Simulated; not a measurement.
**How far is this TiP from the hull?**

Computed with DFT PBE, scalar-relativistic, plane waves, PAW. All cells share a 420 eV cutoff and Γ-centred k meshes spaced at most about 0.3 Å⁻¹ (about 0.25 or finer for metals, 2π included). No spin polarisation.

Energies over the elements count from the elements' standard structures at the same level, with no fitted energy shifts. The references include black phosphorus.

All energies are static (0 K, no zero-point motion). The reference form of P is held partly by dispersion forces, which this level lacks.

The competitors are the elements and 5 reference phases of this chemical system (from databases or known types: Ti2P, Ti3P, Ti4P3, Ti7P4, TiP), relaxed at the same level; other known phases may be missing.

The candidate was reached from: random cell.

```
Ti P
1.0
     2.84791    0.00000    0.00000
    -1.42395    2.46636    0.00000
     0.00000    0.00000    4.87562
Ti P
1 1
Direct
  0.00000 0.00000 0.00000
  0.00000 0.00000 0.50000
```

Question: Where does it stand against these competitors?

Answer: Not the lowest form: another structure of the same formula lies lower. Its formation energy is 0.287 eV/atom. The lowest competing phase at this composition is this:

```
phase         space group             source  share of atoms  ΔE_f (eV/atom)
  TiP  P6_3/mmc (No. 194)  Materials Project          1.0000          -1.218
```

The candidate lies 1.50 eV/atom above this phase. The candidate matches no cell in the subsets of the Crystallography Open Database and the Materials Project at hand. A phase this far over the hull is unlikely to be made.
